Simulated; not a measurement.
Input, command and steps of a relaxation.

```yaml
crystal:
  lattice:
    - [-3.029579021, 0.0, 0.0]
    - [0.0, 0.0, -4.7957634945]
    - [0.0, -5.2473847899, 0.0]
  atoms:
    - { symbol: Ti, position: [0.5, 0.75, 0.1666666667] }
    - { symbol: Hf, position: [0.0, 0.75, 0.6666666667] }
    - { symbol: Ti, position: [0.0, 0.25, 0.3333333333] }
    - { symbol: Hf, position: [0.5, 0.25, 0.8333333333] }
basis:
  ecutwfc: 420
kpoints:
  mp_grid: { grid: [14, 10, 8] }
hamiltonian:
  xc: pbesol
scf:
  occupations: { method: gaussian, width: 0.1 }
output:
  forces: true
  stress: true
  eigenvalues: true
relax:
  adjacent_minimum: "off"
  f_tol: 0.015
  max_steps: 60
  cell: { stress_tol: 0.15 }
```

```bash
dft run input.yaml --threads 1 --pin off --max-ram 2560MiB --backend cpu --events-out ev --progress --plain --runs-dir out
```

Theory: DFT PBEsol, scalar-relativistic, plane waves, PAW.

Of 6 frames 5 are shown, positions in Å and forces in eV/Å; the SCF threshold varies from step to step. Steps run on the plane waves of an earlier cell, with a Pulay correction in the pressure. The basis is chosen afresh for the last frame, the zero of the energies, and at times for earlier ones too; energy and pressure can step there, also at an unchanged geometry. Where two frames share a geometry here, they differ by under 2 meV/atom and 0.3 GPa. The mark taken_back stands on steps that the optimiser undid.

```xyz
4
Lattice="-3.0296 0.0000 0.0000 0.0000 0.0000 -4.7958 0.0000 -5.2474 0.0000" Properties=species:S:1:pos:R:3:forces:R:3 pbc="T T T" step=1 free_energy_over_end_meV_per_atom=5.18 pressure_GPa=1.38
Ti   -1.5148   -0.8746   -3.5968    0.0000   -0.2301    0.0000
Hf    0.0000   -3.4983   -3.5968    0.0000    0.3561    0.0000
Ti    0.0000   -1.7491   -1.1989    0.0000    0.2301    0.0000
Hf   -1.5148   -4.3728   -1.1989    0.0000   -0.3561    0.0000
4
Lattice="-3.0805 0.0000 0.0000 0.0000 0.0000 -4.8691 0.0000 -5.2424 0.0000" Properties=species:S:1:pos:R:3:forces:R:3 pbc="T T T" step=2 free_energy_over_end_meV_per_atom=13.50 pressure_GPa=-2.11 taken_back
Ti   -1.5402   -0.9166   -3.6518    0.0000    0.3615    0.0000
Hf    0.0000   -3.4055   -3.6518    0.0000   -0.5021    0.0000
Ti    0.0000   -1.7046   -1.2173    0.0000   -0.3615    0.0000
Hf   -1.5402   -4.4582   -1.2173    0.0000    0.5021    0.0000
4
Lattice="-3.0481 0.0000 0.0000 0.0000 0.0000 -4.8261 0.0000 -5.2463 0.0000" Properties=species:S:1:pos:R:3:forces:R:3 pbc="T T T" step=3 free_energy_over_end_meV_per_atom=0.09 pressure_GPa=-0.18
Ti   -1.5240   -0.8897   -3.6196    0.0000    0.0270    0.0000
Hf    0.0000   -3.4591   -3.6196    0.0000   -0.0245    0.0000
Ti    0.0000   -1.7335   -1.2065    0.0000   -0.0270    0.0000
Hf   -1.5240   -4.4104   -1.2065    0.0000    0.0245    0.0000
4
Lattice="-3.0474 0.0000 0.0000 0.0000 0.0000 -4.8189 0.0000 -5.2400 0.0000" Properties=species:S:1:pos:R:3:forces:R:3 pbc="T T T" step=4 free_energy_over_end_meV_per_atom=0.05 pressure_GPa=0.15
Ti   -1.5237   -0.8848   -3.6142    0.0000   -0.0057    0.0000
Hf    0.0000   -3.4557   -3.6142    0.0000   -0.0063    0.0000
Ti    0.0000   -1.7352   -1.2047    0.0000    0.0057    0.0000
Hf   -1.5237   -4.4044   -1.2047    0.0000    0.0063    0.0000
4
Lattice="-3.0475 0.0000 0.0000 0.0000 0.0000 -4.8219 0.0000 -5.2438 0.0000" Properties=species:S:1:pos:R:3:forces:R:3 pbc="T T T" step=6 free_energy_over_end_meV_per_atom=0.00 pressure_GPa=0.00
Ti   -1.5237   -0.8865   -3.6164    0.0000   -0.0005    0.0000
Hf    0.0000   -3.4593   -3.6164    0.0000   -0.0006    0.0000
Ti    0.0000   -1.7354   -1.2055    0.0000    0.0005    0.0000
Hf   -1.5237   -4.4064   -1.2055    0.0000    0.0006    0.0000
```

It took 5.7 min on 1 thread of Arm Neoverse V1 (shared host), peak memory 0.82 GiB.

Spin–orbit coupling is left out, which can shift energies with elements as heavy as these.